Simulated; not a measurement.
ScAs4Ge2:
```
CELL_PARAMETERS angstrom
      3.84332     0.00000     0.00000
     -1.92166     3.32842     0.00000
      0.00000     0.00000    47.00000
ATOMIC_POSITIONS crystal
  As 0.33333 0.66667 0.39152
  Ge 0.66667 0.33333 0.41556
  As 0.66667 0.33333 0.46692
  Sc 0.00000 0.00000 0.50000
  As 0.33333 0.66667 0.53308
  Ge 0.33333 0.66667 0.58444
  As 0.66667 0.33333 0.60848
```
The layer is periodic in x and y and isolated along z.

Relaxed with PBE.

### Question
All from the unnamed program at the PBE level (PAW), unless another level is named. Give the electronic character.

### Answer
metallic.

### Question
Next, the work function?

### Answer
5.07 eV.

### Question
What about the gap with spin–orbit coupling?

### Answer
none.

Space group P-3m1 (MA2Z4 (octahedral core, outer Z over the far inner Z)-type). The layer was typed in or built on a layer type; whether it exists free-standing was not checked. The PBE relaxation kept the symmetry of its start; whether a distortion lowers the energy is not shown. The workflow began spin-polarised and lost its moments. The cell computed holds one Sc atom, so antiferromagnetic order between Sc atoms was not within reach. Spin–orbit coupling is left out wherever it is not named.

Potentials: the later of the program's two PAW sets.
